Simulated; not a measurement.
# Fe₃Si: reading a single point

```
Fe Si
1.0
     0.00000    2.81103    2.81103
     2.81103    0.00000    2.81103
     2.81103    2.81103    0.00000
Fe Si
3 1
Direct
  0.50000 0.50000 0.50000
  0.25000 0.25000 0.25000
  0.75000 0.75000 0.75000
  0.00000 0.00000 0.00000
```

Method: PBEsol, no spin polarisation; PAW, plane waves to 420 eV, 10×10×10 Γ-centred mesh, fermi-dirac occupations (width 0.1 eV), atoms fixed.

(1) Is it stable against the elements?

(2) What does the stress say?

(3) What do density and ELF say about some of the short contacts?

(4) How is the charge shared?

(5) Is there a gap?

Origin: a database entry at a rescaled volume. Caveats: no spin polarisation, so a magnetic state may lie lower; atoms or cell far from equilibrium.

Results:

(1) -0.11 eV an atom against the elements' usual phases (free molecules for gases, crystals otherwise, with no correction for O₂ or N₂), so it is bound against them; other compounds may still compete. Relaxing would lower it.

(2) The pressure is -18.8 GPa (compression positive), so with the atoms held at these fractions the cell would first shrink.

(3) Fe–Fe at 2.43 Å: least valence density 0.38 e/Å³ and ELF 0.29 there. Both are smooth PAW fields, read partly inside the augmentation spheres.

(4) Bader charges in e: Fe -0.14 to +0.12, Si +0.16. In the mean Si gives up most and Fe takes most, against the order of Pauling's electronegativities.

(5) It is a metal, with about 12 states/eV a cell as the mean within 0.25 eV of the Fermi level, mostly Fe d (97 %).

The run behind this (4 atoms in its input) took 46 s of wall time on one thread (processor not recorded). The program was a development build.
